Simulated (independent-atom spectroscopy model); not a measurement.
Simulated ion backscattering from a thin film (Rutherford cross sections with L'Ecuyer screening, mean atomic weights, no energy loss or resonances); ideal resolution, and atoms about as light as the ion give no peak. Conditions: 2 MeV ⁴He ions, scattering angle 160°.

Question: Every element of the compound shows at least one peak. Which elements are present, and in what ratio?

| energy (keV) | relative intensity |
| --- | --- |
| 1229 | 19.9 |
| 1668 | 13.6 |
| 1692 | 100.0 |

In this model the signal per atom, relative to the largest, is 0.149 for the peak at 1229, 0.815 for the peak at 1668, 1.00 for the peak at 1692.

Answer: RbNb₆S₈. Assignments: 1229 S, 1668 Rb, 1692 Nb. Intensity over signal per atom gives S 19.9/0.149 ≈ 130, Rb 13.6/0.815 ≈ 17, Nb 100.0/1.00 ≈ 100, in the ratio 8 : 1 : 6.
